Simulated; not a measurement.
A generated cell, in the space group of a known form (sites not compared), of SiNi: Pnma (No. 62), oP8; a = 5.1046 Å, b = 3.3601 Å, c = 5.5039 Å, α = 90.00°, β = 90.00°, γ = 90.00°; Ni 4c (0.009, 0.250, 0.813); Si 4c (0.179, 0.250, 0.413). Calculation: PBEsol (plane waves to 420 eV, PAW, scalar-relativistic). Element references, the lowest calculated here: Si (Fd-3m), Ni (Fm-3m, ferromagnetic).

Question: Predict the formation energy of this Pnma form of SiNi from the elements from PBEsol.

Answer: -0.59 eV/atom.

A lower structure of this composition may exist.

Static energies, no anion corrections, no zero-point energy. Values are rounded to 0.01 eV/atom. Not shown to be the ambient phase of their composition (a lower form may be missing, and a cell relaxed within its start's symmetry can be a saddle point): SiNi (Pnma). The compounds carry no spin polarisation. A magnetic state may lie lower.
